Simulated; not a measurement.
Input:

ZnGaNO:
```xyz
4
Lattice="3.2416 0.0000 0.0000 -1.6208 2.8073 0.0000 0.0000 0.0000 5.2601" Properties=species:S:1:pos:R:3 pbc="T T T"
Ga     0.0000     1.8715     0.1157
N      0.0000     1.8715     1.9627
Zn     1.6208     0.9358     2.4827
O      1.6208     0.9358     4.6605
```

This is the PBEsol-relaxed structure.

Question: All from plane-wave PAW PBEsol, unless another level is named. Estimate the electronic character.

Answer: metallic (no gap).

Question: And the density of states at the Fermi level?

Answer: 0.19 states/eV per atom (mean over ±0.08 eV).

Question: What about the formation energy from the elements (no fitted shifts)?

Answer: -0.76 eV/atom.

Question: Predict the gap with spin–orbit coupling.

Answer: none (metallic).

Space group P3m1. The start of the workflow was typed in or built on a structure type; the Crystallography Open Database copy checked does not list it. Its standing as an ambient phase is unchecked. Symmetry was held in the PBEsol relaxation; its stability against distortions is not shown here. The references are the lowest solids computed at this level, not always the standard phases (solids in place of the gases). Spin–orbit coupling is left out wherever it is not named.

Potentials: the later of the program's two PAW sets.
